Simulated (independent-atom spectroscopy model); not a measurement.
## Simulated characterisation of Ca₂TiAlSi₂O₉F

Density 3.348 g/cm³ (from a DFT-relaxed cell); formula mass 374 g/mol; mass fractions Ca 21.4 %, Ti 12.8 %, Al 7.2 %, Si 15.0 %, O 38.5 %, F 5.1 %.

**Photoelectron survey.** Simulated survey. Each area is atoms × Dirac-Hartree-Slater cross section × dipole angular factor (unpolarised light) × TPP-2M mean free path, with flat transmission and tabulated elemental binding energies, so there are no chemical shifts. The TPP-2M gap parameter is set to 0, which shortens the paths if the solid is an insulator. At this photon energy non-dipole terms are ignored and TPP-2M is extrapolated. Listed are full shells bound by more than 14 eV, with kinetic energy above 150 eV and area above 1 % of the strongest (a doublet is listed only if both partners pass the cuts on binding and kinetic energy, and then whole if its stronger partner passes 1 %); Auger lines and the 2s levels of N, O and F are left out, and shallow levels are bands in real solids.

Conditions: photon energy 2984.3 eV, 60° between source and analyser.

Peaks as binding energy (eV) (assignment, relative intensity): 25.4 (Ca 3p, 3.8), 32.6 (Ti 3p, 3.2), 44.3 (Ca 3s, 4.9), 58.7 (Ti 3s, 3.4), 72.6 (Al 2p, 1.4), 99.2 (Si 2p3/2, 3.0), 99.8 (Si 2p1/2, 1.5), 117.8 (Al 2s, 4.3), 149.7 (Si 2s, 11.2), 346.2 (Ca 2p3/2, 21.0), 349.7 (Ca 2p1/2, 10.9), 438.4 (Ca 2s, 33.4), 453.8 (Ti 2p3/2, 16.6), 460.2 (Ti 2p1/2, 8.7), 532.0 (O 1s, 100.0), 560.9 (Ti 2s, 21.2), 685.4 (F 1s, 16.7), 1559.0 (Al 1s, 43.8), 1839.0 (Si 1s, 94.8).

**X-ray fluorescence.** Simulated primary fluorescence of a thick homogeneous sample (Sherman equation, xraylib cascade cross sections); no secondary enhancement or detector response. Only a fixed set of main lines is modelled (Kα, Kβ; from Sc Lℓ, Lη, Lα, Lβ1-4,6,15, Lγ1-3; from Gd Mα and Mβ, which are rough), and Siegbahn partners within 80 eV are merged at their weighted mean. Lines under 1 keV or 0.3 % are left out.

Conditions: 17.479 keV photons, incidence 30°, take-off 60° from the surface.

```
energy (keV)  assignment  relative intensity  depth (μm)
       1.487    Al Kα1,2                0.36         1.7
       1.740    Si Kα1,2                 1.6         2.2
       3.690    Ca Kα1,2               100.0          11
       4.013    Ca Kβ1,3                15.6          13
       4.509    Ti Kα1,2                79.3         8.8
       4.932    Ti Kβ1,3                12.9          11
```

The depth is the 1/e sampling depth of each line in this geometry.
